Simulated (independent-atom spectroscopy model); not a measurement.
## DyNi₄B: electron backscattering and penetration

Material: DyNi₄B, density 9.041 g/cm³ (from a DFT-relaxed cell). Monte Carlo simulation with 6000 electron tracks, free-atom Dirac elastic cross sections and the Joy-Luo stopping power; no straggling, secondaries or channelling.

Input settings:

```yaml
task: "sem"
elements: ["Dy", "Ni", "B"]
counts: [1, 4, 1]
density: 9.041   # g/cm^3
beam_energy: [2, 3, 10]   # keV
tilt: 30   # deg
```

Beam tilt 30° from the normal.

```tsv
beam (keV)	backscatter coefficient	mean exit energy / beam energy	depth holding 99 % of tracks (nm)	median deposition depth (nm)	radius holding 90 % of exits (nm)
2	0.37	0.71	30	8.2	15
3	0.38	0.72	53	15	28
10	0.39	0.73	320	92	180
```

Run: 0.47 s of CPU time on 1 thread of Intel(R) Xeon(R) Processor @ 2.60GHz (shared host), peak memory 0.87 GiB.
